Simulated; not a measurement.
Input:

Input:
```yaml
crystal:
  lattice:
    - [-3.025, 3.025, 3.025]
    - [3.025, -3.025, 3.025]
    - [3.025, 3.025, -3.025]
  atoms:
    - { symbol: Cs, position: [0.0, 0.0, 0.0] }
kpoints:
  mp_grid: { grid: [8, 8, 8] }
hamiltonian:
  xc: r2scan
  pseudopotentials: { paw: { folder: ./paw }, kind: paw }
scf:
  occupations: { method: gaussian, width: 0.1 }
relax:
  f_tol: 0.02
  max_steps: 150
  cell: {}
output: { eigenvalues: true }
```

Output (shortened):

```
Pseudopotential: Cs, paw, valence charge 9
Functional definition: r2SCAN
Crystal: 1 atoms, lattice volume = 110.723 Å³
Basis set: ecut = 500 eV, 2779 PW (Γ), exchange–correlation on 160×160×160 points (64 copies of the dense FFT grid, shifted against one another)
Bands: 9, of which v1, the nominal top of the filled ones, is band 5 counted from 1 (4 counted from 0)
Symmetry: 48 space group operations
Space group: Im-3m (ITA 229), of the structure as read, at distance tolerance 4.8e-5 Å
k-points: 29 of 512
iter 1 solved again at ethr=6.59e-4 eV; its pass at ethr=3.10e-3 eV (dr2=5.93e-2 eV) is discarded
SCF iter   1: F=—  HF=-5686.045683 eV  |F-HF|=—  |Δ(HF+E_count)|=         —  Δρ=7.32e-3  dr2=6.01e-2  dr2_τ=7.41e-4  ethr=6.59e-4  ⟨swp⟩=1.0  Hψ=2661  notcnv=0
preconditioner: auto → Kerker (q_TF=auto, 1.796 Å⁻¹)
SCF iter   2: F=—  HF=-5686.036889 eV  |F-HF|=—  |Δ(HF+E_count)|=   8.79e-3  Δρ=4.07e-3  dr2=2.31e-2  dr2_τ=8.50e-4  ethr=6.59e-4  ⟨swp⟩=3.0  Hψ=486  notcnv=0
SCF iter   3: F=—  HF=-5686.042345 eV  |F-HF|=—  |Δ(HF+E_count)|=   5.46e-3  Δρ=8.20e-4  dr2=2.26e-3  dr2_τ=2.15e-5  ethr=2.56e-4  ⟨swp⟩=2.7  Hψ=520  notcnv=0
SCF iter   4: F=—  HF=-5686.043645 eV  |F-HF|=—  |Δ(HF+E_count)|=   1.30e-3  Δρ=2.74e-4  dr2=1.07e-4  dr2_τ=1.60e-6  ethr=2.51e-5  ⟨swp⟩=2.0  Hψ=493  notcnv=0
SCF iter   5: F=—  HF=-5686.043746 eV  |F-HF|=—  |Δ(HF+E_count)|=   1.01e-4  Δρ=5.15e-5  dr2=4.45e-6  dr2_τ=1.41e-7  ethr=1.19e-6  ⟨swp⟩=2.0  Hψ=365  notcnv=0
SCF iter   6: F=—  HF=-5686.043749 eV  |F-HF|=—  |Δ(HF+E_count)|=   3.51e-6  Δρ=1.15e-5  dr2=1.60e-7  dr2_τ=4.05e-9  ethr=4.94e-8  ⟨swp⟩=2.0  Hψ=395  notcnv=0
SCF iter   7: F=-5686.043750 eV  HF=-5686.043750 eV  |F-HF|=7.29e-9  |Δ(HF+E_count)|=   9.75e-8  Δρ=2.42e-6  dr2=1.37e-8  dr2_τ=1.71e-10  ethr=1.11e-9  ⟨swp⟩=7.1  Hψ=1663  notcnv=0
SCF 1 converged in 7 iterations: F = -5686.043750 eV  dr2 = 1.37e-8
relax step   1: F+E_penalty+E_count = -5686.04374957 eV  Δ(F+E_penalty+E_count) = +0.000e0 eV  max|allowed force component| = 0.000e0 eV/Å  Δτ_max = 0.0000 Å  P = +0.245 GPa  Ω = 110.723 Å³  (7 SCF iters, dr2 threshold 1.00e-7 eV, accepted)
Crystal: 1 atoms, lattice volume = 111.660 Å³
Basis set: ecut = 500 eV, 2899 PW (Γ), exchange–correlation on 160×160×160 points (64 copies of the dense FFT grid, shifted against one another)
iter 1 solved again at ethr=4.41e-8 eV; its pass at ethr=3.10e-3 eV (dr2=3.97e-6 eV) is discarded
SCF iter   1: F=—  HF=-5686.044347 eV  |F-HF|=—  |Δ(HF+E_count)|=         —  Δρ=6.60e-5  dr2=9.09e-6  dr2_τ=3.69e-5  ethr=4.41e-8  ⟨swp⟩=3.0  Hψ=2516  notcnv=0
preconditioner: auto → Kerker (q_TF=auto, 1.793 Å⁻¹)
SCF iter   2: F=—  HF=-5686.045117 eV  |F-HF|=—  |Δ(HF+E_count)|=   7.71e-4  Δρ=9.96e-6  dr2=2.95e-7  dr2_τ=6.15e-8  ethr=4.41e-8  ⟨swp⟩=3.5  Hψ=494  notcnv=0
SCF iter   3: F=-5686.045119 eV  HF=-5686.045119 eV  |F-HF|=6.99e-8  |Δ(HF+E_count)|=   1.34e-6  Δρ=5.53e-6  dr2=9.01e-8  dr2_τ=8.86e-10  ethr=8.22e-10  ⟨swp⟩=7.9  Hψ=1666  notcnv=0
SCF 2 converged in 3 iterations: F = -5686.045119 eV  dr2 = 9.01e-8
relax step   2: F+E_penalty+E_count = -5686.04511860 eV  Δ(F+E_penalty+E_count) = -1.369e-3 eV  max|allowed force component| = 0.000e0 eV/Å  Δτ_max = 0.0000 Å  P = +0.224 GPa  Ω = 111.660 Å³  energy of the carried Pulay correction = -1.529e-6 eV  (3 SCF …
Crystal: 1 atoms, lattice volume = 122.448 Å³
Basis set: ecut = 500 eV, 3103 PW (Γ), exchange–correlation on 160×160×160 points (64 copies of the dense FFT grid, shifted against one another)
iter 1 solved again at ethr=9.02e-6 eV; its pass at ethr=3.10e-3 eV (dr2=8.12e-4 eV) is discarded
SCF iter   1: F=—  HF=-5685.958758 eV  |F-HF|=—  |Δ(HF+E_count)|=         —  Δρ=8.25e-4  dr2=1.48e-3  dr2_τ=4.44e-3  ethr=9.02e-6  ⟨swp⟩=2.3  Hψ=2619  notcnv=0
preconditioner: auto → Kerker (q_TF=auto, 1.766 Å⁻¹)
SCF iter   2: F=—  HF=-5686.052761 eV  |F-HF|=—  |Δ(HF+E_count)|=   9.40e-2  Δρ=1.32e-4  dr2=2.91e-5  dr2_τ=1.27e-5  ethr=5.19e-6  ⟨swp⟩=3.1  Hψ=624  notcnv=0
SCF iter   3: F=—  HF=-5686.052860 eV  |F-HF|=—  |Δ(HF+E_count)|=   9.90e-5  Δρ=8.04e-5  dr2=1.30e-5  dr2_τ=2.49e-7  ethr=1.02e-7  ⟨swp⟩=2.0  Hψ=395  notcnv=0
SCF iter   4: F=—  HF=-5686.052858 eV  |F-HF|=—  |Δ(HF+E_count)|=   1.99e-6  Δρ=2.48e-5  dr2=2.89e-6  dr2_τ=9.37e-9  ethr=4.55e-8  ⟨swp⟩=2.0  Hψ=394  notcnv=0
SCF iter   5: F=—  HF=-5686.052859 eV  |F-HF|=—  |Δ(HF+E_count)|=   1.43e-6  Δρ=1.24e-5  dr2=3.11e-7  dr2_τ=8.54e-9  ethr=1.01e-8  ⟨swp⟩=2.0  Hψ=379  notcnv=0
SCF iter   6: F=-5686.052860 eV  HF=-5686.052860 eV  |F-HF|=3.84e-8  |Δ(HF+E_count)|=   3.58e-7  Δρ=5.52e-6  dr2=7.33e-8  dr2_τ=1.94e-9  ethr=3.51e-10  ⟨swp⟩=7.3  Hψ=1636  notcnv=0
SCF 3 converged in 6 iterations: F = -5686.052860 eV  dr2 = 7.33e-8
relax step   3: F+E_penalty+E_count = -5686.05285964 eV  Δ(F+E_penalty+E_count) = -7.741e-3 eV  max|allowed force component| = 0.000e0 eV/Å  Δτ_max = 0.0000 Å  P = +0.020 GPa  Ω = 122.448 Å³  energy of the carried Pulay correction = -1.823e-5 eV  (6 SCF …
Crystal: 1 atoms, lattice volume = 123.608 Å³
iter 1 solved again at ethr=6.20e-8 eV; its pass at ethr=3.10e-3 eV (dr2=5.58e-6 eV) is discarded
SCF iter   1: F=—  HF=-5686.051963 eV  |F-HF|=—  |Δ(HF+E_count)|=         —  Δρ=7.02e-5  dr2=1.11e-5  dr2_τ=4.56e-5  ethr=6.20e-8  ⟨swp⟩=3.0  Hψ=2520  notcnv=0
preconditioner: auto → Kerker (q_TF=auto, 1.763 Å⁻¹)
SCF iter   2: F=—  HF=-5686.052935 eV  |F-HF|=—  |Δ(HF+E_count)|=   9.73e-4  Δρ=1.14e-5  dr2=4.26e-7  dr2_τ=7.46e-8  ethr=6.20e-8  ⟨swp⟩=3.4  Hψ=496  notcnv=0
SCF iter   3: F=—  HF=-5686.052937 eV  |F-HF|=—  |Δ(HF+E_count)|=   1.27e-6  Δρ=6.19e-6  dr2=1.40e-7  dr2_τ=8.02e-10  ethr=4.26e-9  ⟨swp⟩=2.0  Hψ=395  notcnv=0
SCF iter   4: F=—  HF=-5686.052937 eV  |F-HF|=—  |Δ(HF+E_count)|=   2.36e-9  Δρ=2.41e-6  dr2=2.48e-8  dr2_τ=1.12e-10  ethr=1.40e-9  ⟨swp⟩=2.0  Hψ=369  notcnv=0
SCF iter   5: F=—  HF=-5686.052937 eV  |F-HF|=—  |Δ(HF+E_count)|=  2.84e-10  Δρ=6.50e-7  dr2=3.64e-10  dr2_τ=2.25e-11  ethr=2.47e-10  ⟨swp⟩=2.0  Hψ=366  notcnv=0
SCF iter   6: F=—  HF=-5686.052937 eV  |F-HF|=—  |Δ(HF+E_count)|=  1.10e-10  Δρ=2.14e-7  dr2=8.90e-11  dr2_τ=2.07e-12  ethr=3.64e-12  ⟨swp⟩=2.0  Hψ=395  notcnv=0
SCF iter   7: F=—  HF=-5686.052937 eV  |F-HF|=—  |Δ(HF+E_count)|=  7.37e-11  Δρ=1.06e-7  dr2=2.78e-11  dr2_τ=8.00e-13  ethr=1.00e-12  ⟨swp⟩=2.4  Hψ=378  notcnv=0
SCF iter   8: F=-5686.052937 eV  HF=-5686.052937 eV  |F-HF|=3.64e-12  |Δ(HF+E_count)|=  6.37e-11  Δρ=5.00e-8  dr2=4.69e-12  dr2_τ=1.24e-13  ethr=1.00e-12  ⟨swp⟩=5.6  Hψ=943  notcnv=0
SCF 4 converged in 8 iterations: F = -5686.052937 eV  dr2 = 4.69e-12
relax step   4: F+E_penalty+E_count = -5686.05293664 eV  Δ(F+E_penalty+E_count) = -7.700e-5 eV  max|allowed force component| = 0.000e0 eV/Å  Δτ_max = 0.0000 Å  P = +0.002 GPa  Ω = 123.608 Å³  energy of the carried Pulay correction = -1.993e-5 eV  (8 SCF iters, accepted)
Crystal: 1 atoms, lattice volume = 123.608 Å³
iter 1 solved again at ethr=2.86e-8 eV; its pass at ethr=3.10e-3 eV (dr2=2.57e-6 eV) is discarded
SCF iter   1: F=—  HF=-5686.052950 eV  |F-HF|=—  |Δ(HF+E_count)|=         —  Δρ=1.78e-5  dr2=6.58e-8  dr2_τ=4.68e-8  ethr=2.86e-8  ⟨swp⟩=4.6  Hψ=3242  notcnv=0
preconditioner: auto → Kerker (q_TF=auto, 1.763 Å⁻¹)
SCF iter   2: F=—  HF=-5686.052952 eV  |F-HF|=—  |Δ(HF+E_count)|=   1.65e-6  Δρ=8.64e-6  dr2=5.61e-9  dr2_τ=4.06e-8  ethr=7.32e-10  ⟨swp⟩=2.6  Hψ=412  notcnv=0
SCF iter   3: F=—  HF=-5686.052955 eV  |F-HF|=—  |Δ(HF+E_count)|=   2.95e-6  Δρ=3.34e-6  dr2=3.44e-9  dr2_τ=5.15e-9  ethr=6.23e-11  ⟨swp⟩=3.6  Hψ=506  notcnv=0
SCF iter   4: F=—  HF=-5686.052956 eV  |F-HF|=—  |Δ(HF+E_count)|=   6.63e-7  Δρ=1.59e-6  dr2=3.04e-9  dr2_τ=4.12e-10  ethr=3.83e-11  ⟨swp⟩=2.6  Hψ=411  notcnv=0
SCF iter   5: F=—  HF=-5686.052956 eV  |F-HF|=—  |Δ(HF+E_count)|=   9.11e-8  Δρ=6.46e-7  dr2=6.37e-10  dr2_τ=2.85e-11  ethr=3.37e-11  ⟨swp⟩=2.0  Hψ=395  notcnv=0
SCF iter   6: F=—  HF=-5686.052956 eV  |F-HF|=—  |Δ(HF+E_count)|=   8.24e-9  Δρ=2.17e-7  dr2=7.67e-11  dr2_τ=2.58e-12  ethr=7.08e-12  ⟨swp⟩=2.0  Hψ=395  notcnv=0
SCF iter   7: F=-5686.052956 eV  HF=-5686.052956 eV  |F-HF|=6.82e-11  |Δ(HF+E_count)|=  6.24e-10  Δρ=6.51e-8  dr2=7.57e-12  dr2_τ=4.15e-13  ethr=1.00e-12  ⟨swp⟩=4.4  Hψ=1153  notcnv=0
SCF 5 converged in 7 iterations: F = -5686.052956 eV  dr2 = 7.57e-12
relax step   5: F+E_penalty+E_count = -5686.05295563 eV  Δ(F+E_penalty+E_count) = -1.899e-5 eV  max|allowed force component| = 0.000e0 eV/Å  Δτ_max = 0.0000 Å  P = +0.002 GPa  Ω = 123.608 Å³  stress off target by 2.17e-3 GPa  SCF on the basis re-selected at …
basis re-selected at this cell: Δ(F+E_penalty+E_count) = -1.899e-5 eV, ΔP = +0.000 GPa vs the last step
SCF converged after 7 iterations
Free energy (F): -5686.052956 eV
Harris-Foulkes:  -5686.052956 eV  (|F-HF|=6.82e-11)
Internal energy: -5686.043483 eV  (E = F + TS)
E sigma→0 (E₀):  -5686.048219 eV
Entropy (-TS):   -0.009473 eV (-9.473 meV/atom)
Fermi energy:    2.051511 eV
--- Per-component energies (eV) ---
  E_band       = -99.571067
  E_kinetic    = 142.046192
  E_local      = -400.642246  (includes V_loc(G=0)·N_el)
  E_nonlocal   = 22.310094
  E_hartree    = 141.527612
  E_xc         = -166.712642
  E_vxc        = -148.287645  (∫ρ·V_xc dr)
  E_paw        = -5086.460182  (= ΣΔE_a)
  E_vpaw       = -5.175640  (= ΣTr[D̂ρ^β])
  E_aug_tail   = -0.000006  (compensation charges beyond the density's cutoff)
  E_vtau       = 7.123004  (kinetic-family band-sum trace: ∫τ·v_τ [+ j·A + Jᵃ·Aᵃ] dr)
  E_ewald      = -338.162185
  E_core_change = 0.049880  (= ΣΔE_core)
  E_smearing   = -0.009473  (= −TS)
  E_closure    =  0.000000  (closes the sum)
  Σ components = -5686.052956   (vs F -5686.052956, Δ=0.00e0)
  [band-id]    e_kinetic+e_local+e_nonlocal+2·e_hartree+e_vxc+e_vpaw+e_augmentation_tail+e_vtau = -99.571022   (vs E_band -99.571067, Δ=4.55e-5)
--- Forces (eV/Å), atoms counted from 1 ---
  atom   1  Cs     0.00000000     0.00000000     0.00000000
  max |Σ_I F_I| component: 0.0 eV/Å
--- Stress (GPa, compression-positive) ---
        0.002168       0.000000       0.000000
        0.000000       0.002168       0.000000
        0.000000       0.000000       0.002168
  P = ⅓ Tr σ = 0.0022 GPa (0.022 kbar)
--- Band table (eV; the first three rows and the last of 29) ---
  k-point 0: bands = ["-22.8123", "-9.1859", "-9.1859", "-9.1859", "0.3211", "4.7966", "4.7966", "4.7966", "5.6293"]
  k-point 1: bands = ["-22.8115", "-9.2023", "-9.1911", "-9.1859", "0.4901", "4.5665", "4.6002", "4.9606", "5.4074"]
  k-point 2: bands = ["-22.8097", "-9.2414", "-9.2037", "-9.1860", "0.9649", "3.8917", "4.2462", "5.4422", "5.4823"]
  k-point 28: bands = ["-22.8031", "-9.2623", "-9.2623", "-9.2623", "2.7406", "2.7406", "5.0838", "5.0838", "5.0838"]
--- Relaxed structure (4 steps of the walk, 4 accepted, 1 SCFs on fresh bases) ---
  F+E_penalty+E_count = -5686.05295563 eV   max|allowed force component| = 0.000e0 eV/Å   (the final SCF, on the basis selected at the relaxed cell)
  cell:  # Å, volume = 123.6076 Å³
    - [-3.138063316323219, 3.138063316323219, 3.138063316323219]
    - [3.138063316323219, -3.138063316323219, 3.138063316323219]
    - [3.138063316323219, 3.138063316323219, -3.138063316323219]
  atoms:
    - { symbol: Cs, position: [0.0, 0.0, 0.0] }
```

Cost: around 29 core-seconds (rough) on shared cores.

The cell was relaxed with r²SCAN under the symmetry of its start. Spin–orbit coupling is left out wherever it is not named.

Potentials: the earlier of the program's two PAW sets. The files were generated under PBE; for other functionals the program regenerates the frozen cores, and for LDA and PBEsol the local potential too.

The program is a plane-wave DFT code.
